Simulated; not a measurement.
Data:

CdTe:
```cif
data_CdTe
_chemical_formula_sum 'Cd1 Te1'
_space_group_name_H-M_alt 'Pm-3m'
_space_group_IT_number 221
_space_group_name_Hall '-P 4 2 3'
_cell_length_a 3.78574
_cell_length_b 3.78574
_cell_length_c 3.78574
_cell_angle_alpha 90.000
_cell_angle_beta 90.000
_cell_angle_gamma 90.000
loop_
_atom_site_label
_atom_site_type_symbol
_atom_site_symmetry_multiplicity
_atom_site_Wyckoff_symbol
_atom_site_fract_x
_atom_site_fract_y
_atom_site_fract_z
_atom_site_occupancy
Cd1 Cd 1 a 0.00000 0.00000 0.00000 1
Te1 Te 1 b 0.50000 0.50000 0.50000 1
```

This is the PBE-relaxed structure.

Question: All from the unnamed program at the PBE level (PAW), unless another level is named. Estimate the electronic character.

Answer: metallic (no gap).

Question: And the formation energy from the elements (no fitted shifts)?

Answer: 0.076 eV/atom.

Question: Next, the density of states at the Fermi level?

Answer: 0.79 states/eV per atom (mean over ±0.08 eV).

Question: Next, the gap with spin–orbit coupling?

Answer: none (metallic).

The start of the workflow was typed in or built on a structure type; neither database checked (COD, Materials Project) lists it. It is not the phase usual at ambient conditions (space group No. 216). Symmetry was held in the PBE relaxation; whether a distortion lowers the energy is not shown. The volume moved by 18 % from the start of the relaxation. The references are the lowest solids computed at this level, not always the standard phases. Scalar-relativistic: spin–orbit coupling is off unless named, which matters more the heavier the elements.

Potentials: the later of the program's two PAW sets.
